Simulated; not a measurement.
Ag:
```xyz
2
Lattice="2.8522 0.0000 0.0000 -1.4261 2.4701 0.0000 0.0000 0.0000 31.0000" Properties=species:S:1:pos:R:3 pbc="T T F"
Ag     0.0000     1.6467    14.2635
Ag     1.4261     0.8234    16.7365
```
The layer is periodic in x and y and isolated along z.

Relaxed with PBE.

**Question.** All from the unnamed program at the PBE level (PAW), unless another level is named. Give the dynamical stability at Γ.

**Answer.** no clearly imaginary mode.

**Question.** And the highest zone-centre frequency?

**Answer.** 101 cm^-1.

Space group P-3m1 (buckled honeycomb). The layer was typed in or built on a layer type; whether it exists free-standing was not checked. Symmetry was held in the PBE relaxation. No spin polarisation was allowed. As this level gives no gap, phonon frequencies hold no LO–TO term and depend on the k-mesh and smearing (Fermi–Dirac, 0.1 eV here).

Potentials: the later of the program's two PAW sets.
